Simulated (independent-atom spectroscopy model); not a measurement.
Calculated by the mixture rule from the Elam, Ravel and Sieber tables (narrow beam). Densities come from database cells, mostly DFT-relaxed, and some compounds are hypothetical. Photon energy 100 keV.

**Question.** Order these materials by μ/ρ (cm²/g), smallest first.
A. ThIr (14.996 g/cm³)
B. Pr₂ThS₅ (5.842 g/cm³)
C. ThTeSO₇ (5.776 g/cm³)
D. Th₂Mn₁₇C₂ (7.282 g/cm³)
E. TbThRe₄ (16.133 g/cm³)

**Answer.** D (0.8208), C (1.346), B (1.760), A (3.201), E (3.836).
